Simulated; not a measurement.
**AuCu3-type YbMg₃**

The computed numbers are results of PBE, scalar-relativistic (no spin polarisation) in a plane-wave PAW code at 420 eV, Γ-centred 8×8×8 mesh, 0.05 eV Gaussian smearing; PAW files: the program's generated set soft_2.

```yaml
crystal:
  lattice:
    - [4.72166, 0.00000, 0.00000]
    - [0.00000, 4.72166, 0.00000]
    - [0.00000, 0.00000, 4.72166]
  atoms:
    - { symbol: Yb, position: [0.00000, 0.00000, 0.00000] }
    - { symbol: Mg, position: [0.00000, 0.50000, 0.50000] }
    - { symbol: Mg, position: [0.50000, 0.50000, 0.00000] }
    - { symbol: Mg, position: [0.50000, 0.00000, 0.50000] }
```

The cell came from substitution into a structure type; no database entry of this phase was matched, which doesn't show that none exists.

The cell above was scaled in volume, its shape and atoms being fixed by the lattice's symmetry. Energies are counted from the cell above.

The cell is relaxed to zero pressure at this level.

| V (Å³/atom) | ΔE (meV/atom) | P from the stress (GPa) |
| --- | --- | --- |
| 24.869 | 8.40 | 1.95 |
| 25.264 | 4.32 | 1.37 |
| 25.790 | 1.03 | 0.65 |
| 26.316 | 0.00 | 0.00 |
| 26.843 | 1.00 | -0.58 |
| 27.369 | 3.82 | -1.11 |
| 28.158 | 11.13 | -1.82 |
| 28.948 | 21.65 | -2.42 |

Do the energies and the pressures agree? Compare −ΔE/ΔV between neighbouring points (1 meV/Å³ = 0.1602 GPa) with the mean of their pressures.

```
interval (Å³/atom)  −ΔE/ΔV (GPa)  mean P (GPa)
    24.87 to 25.26           1.7           1.7
    25.26 to 25.79           1.0           1.0
    25.79 to 26.32           0.3           0.3
    26.32 to 26.84          -0.3          -0.3
    26.84 to 27.37          -0.9          -0.8
    27.37 to 28.16          -1.5          -1.5
    28.16 to 28.95          -2.1          -2.1
```
They differ by 0.02 GPa at most.

What do the two routes give for V0, B0 and B0′?

A third-order Birch–Murnaghan fit of the energies: V0 = 26.31 Å³/atom, B0 = 31 GPa, B0′ = 4.1. A polynomial of P in ln V, with B = −dP/d ln V at P = 0: V0 = 26.32 Å³/atom, B0 = 31 GPa, B0′ = 4.0.

B0·V0 = 30.9 GPa × 26.31 Å³ = 5.07 eV/atom sets the scale: near the minimum ΔE ≈ ½ B0 V0 x², with x = V/V0 − 1, and a pressure of 0.3 GPa squeezes the volume by about 1 %. At the ends of the curve: x = −5.5 % predicts 7.6 meV/atom and the run gives 8.4; x = +10.0 % predicts 25.5 meV/atom and the run gives 21.7. Compression costs more and expansion less than the parabola says, since the crystal stiffens as it shrinks; B0′ measures that.

Without a U the 4f levels of Yb lie too near the Fermi level, so their share of the states there, and what hangs on it, is overstated. Scalar-relativistic only: spin–orbit splittings of the heavy atoms' levels are missing. Spin polarisation wasn't allowed in this run, so with an open shell this may not be the ground state. The run is a metal.

Cost: 8 of the runs behind this (PBE single point; inputs of 4 atoms) needed 2.8 to 24 s of wall time each (median 3.7 s), on 2 threads of Arm Neoverse V2. Launch command: `dft run input.yaml --threads 2 --pin off --max-ram 2662MiB --backend cpu --events-out ev --progress --plain --runs-dir out`. The hosts were shared, so the times are rough. The program was a development build.
